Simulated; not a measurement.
GaAs:
Space group F-43m (No. 216); a = b = c = 5.659 Å, α = β = γ = 90.00°

| atom | site | symmetry | x | y | z |
|---|---|---|---|---|---|
| Ga | 4a | -43m | 0.0000 | 0.0000 | 0.0000 |
| As | 4c | -43m | 0.2500 | 0.2500 | 0.2500 |
(The calculation used a cell of 2 atoms; values per cell refer to that cell.)

Relaxed with PBEsol. PBEsol (plane waves, PAW) gives a gap of 0.42 eV.

### Question
What gap does HSE06 give on the same cell (PAW)?

### Answer
1.40 eV, 0.97 eV more. The hybrid was solved on a coarser mesh and at special points; its gap is the smallest among all of these.

| k | v1 PBEsol | c1 PBEsol | v1 HSE06 | c1 HSE06 |
|---|---|---|---|---|
| Γ | 0.00 | 0.42 | 0.00 | 1.40 |
| X | -2.68 | 1.36 | ___ | ___ |
| L | -1.14 | 0.92 | ___ | ___ |
| W | -3.36 | 4.58 | ___ | ___ |
| K | -2.26 | 1.88 | ___ | ___ |

### Question
Top valence (v1) and lowest conduction level (c1) in eV from each method's valence maximum (which need not be a listed point): supply the withheld HSE06 values.

### Answer

- W, v1 HSE06: -3.59
- W, c1 HSE06: 5.45
- K, v1 HSE06: -2.44
- K, c1 HSE06: 2.63
- X, v1 HSE06: -2.90
- X, c1 HSE06: 2.06
- L, v1 HSE06: -1.23
- L, c1 HSE06: 1.75

Cost on shared cores: the PBEsol run (SCF on a 9×9×9 mesh, then bands and DOS) about 14 core-seconds (a rough figure), the HSE06 run (SCF on 6×6×6, then a few points) around 90 core-seconds (rough); the tasks are unlike.

The cell was relaxed with PBEsol under the symmetry of its start. Spin–orbit coupling is left out wherever it is not named.

Potentials: the earlier of the program's two PAW sets. The files were generated under PBE; for other functionals the program regenerates the frozen cores, and for LDA and PBEsol the local potential too.
